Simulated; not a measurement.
Each is relaxed and computed with DFT-r²SCAN with PAW potentials. Which is the only metal?
(A) SiO2, P3_121 (Si on 3b, O on 6c)
(B) K3GaF6, Fm-3m (K on 8c, K on 4b, Ga on 4a, F on 24e)
(C) GaSb, P6_3mc (Ga on 2b, Sb on 2b, Ga on 2a, Sb on 2a)
(D) EuGaSi, P-6m2 (Eu on 1a, Ga on 1d, Si on 1f)

D, EuGaSi, P-6m2 (Eu on 1a, Ga on 1d, Si on 1f). EuGaSi: metal; GaSb: gap 0.42 eV (direct); SiO2: gap 6.60 eV (indirect); K3GaF6: gap 6.97 eV. Caveat: open 4f shells can settle in a state that is not the lowest. Spin orders computed, not proven ground states: EuGaSi, P-6m2 (Eu on 1a, Ga on 1d, Si on 1f) ferromagnetic. Not the usual ambient phase: GaSb, P6_3mc (Ga on 2b, Sb on 2b, Ga on 2a, Sb on 2a). Standing as an ambient phase not checked: EuGaSi, P-6m2 (Eu on 1a, Ga on 1d, Si on 1f); K3GaF6, Fm-3m (K on 8c, K on 4b, Ga on 4a, F on 24e). Perhaps ordered models of mixed-site phases: EuGaSi, P-6m2 (Eu on 1a, Ga on 1d, Si on 1f). All cells were relaxed under the symmetry of their starts (and spin orders); stability against distortions was not tested throughout. No Hubbard U is applied. Scalar-relativistic: spin–orbit coupling is off unless named, which matters more the heavier the elements.

Potentials: the later of the program's two PAW sets.
